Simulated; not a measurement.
**Ge5Mo and its competing phases**

Method: DFT PBE, scalar-relativistic, plane waves, PAW. All cells share a 420 eV cutoff and Γ-centred k meshes spaced at most about 0.3 Å⁻¹ (about 0.25 or finer for metals, 2π included). No spin polarisation.

The zero of energy is the elements' standard structures at the same level; no fitted shifts are applied.

All energies are static (0 K, no zero-point motion).

The competitors are the elements and 3 reference phases of this chemical system (from databases or known types: Ge2Mo, Ge3Mo5, GeMo3), relaxed at the same level; other known phases may be missing.

The candidate was reached from: Hf5Pb type (P4/mmm).

```
CELL_PARAMETERS angstrom
3.35995 0.00000 0.00000
0.00000 3.35995 0.00000
0.00000 0.00000 9.30561
ATOMIC_POSITIONS crystal
Ge 0.50000 0.50000 0.30667
Ge 0.50000 0.50000 0.69333
Ge 0.00000 0.00000 0.14388
Ge 0.00000 0.00000 0.85612
Ge 0.00000 0.00000 0.50000
Mo 0.50000 0.50000 0.00000
```

The lowest competing mixture at this composition:

| phase | space group | source | share of atoms | ΔE_f (eV/atom) |
| --- | --- | --- | --- | --- |
| Ge | - | element | 0.5000 | -0.0032 |
| Ge2Mo | Pnma (No. 62) | COD | 0.5000 | -0.162 |

The lowest database cell of Ge (-0.0032) lies slightly below the reference, hence the non-zero entry.

Problem. What are the hull's energy here, the candidate's formation energy and its margin?

Solution. The hull lies at -0.083 eV/atom, the weighted sum of the last column. The candidate has 0.194 eV/atom, which is 0.28 eV/atom above it. The candidate matches no cell in the subsets of the Crystallography Open Database and the Materials Project at hand. The margin is far too high for a likely synthesis.
